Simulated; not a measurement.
A scan (energy over volume and axial ratio; atoms clamped) gave these values. Calculation: r2SCAN (plane waves to 500 eV, PAW, scalar-relativistic).

- Shear modulus C′ = (C11 − C12)/2 (fit, atoms clamped): 117 GPa

**Question.** Of these crystals, all scanned alike, which one is it?
A) NaF (rock salt)
B) BaZrO₃ (cubic perovskite)
C) hypothetical FeGe (rock salt)

**Answer.** B, BaZrO₃ (cubic perovskite). The others have, for the shear modulus C′ = (C11 − C12)/2: NaF 48 GPa, FeGe 69 GPa

All were relaxed with their symmetry unable to fall. BaZrO3 is run without spin polarisation. FeGe was placed on the rocksalt prototype; in this space group it isn't among the measured cells at hand, so it is a hypothetical phase, unless it forms under other conditions; the measured ambient cells at hand have space group No. 198. Relaxed FeGe ends ferromagnetic. The magnetic order is the one the run started from; other orders were not tried. (This holds for the magnetic or f-shell members.)

(Under strain, the slope of the energy per volume gives the stress and its curvature an elastic modulus.)
